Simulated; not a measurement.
Problem. Monolayer C2N (holey C2N-type, P6/mmm in the vacuum cell, 18 atoms) is relaxed with the unnamed program at the PBE level (PAW). What in-plane lattice and thickness result?

Solution. a = 8.321 Å; 0.00 Å between the outermost nuclei.

Band gap: 1.71 eV (direct). Valence-band maximum: at Γ. Conduction-band minimum: at Γ. Ionisation potential (Kohn–Sham): 6.10 eV. Electron affinity (Kohn–Sham): 4.39 eV. Electron effective mass, in the valley at Γ: 0.37 mₑ.

The layer was typed in or built on a layer type; whether it exists free-standing was not checked. It is flat by the symmetry kept. The PBE relaxation kept the symmetry of its start; whether a distortion lowers the energy is not shown.

Potentials: the later of the program's two PAW sets.
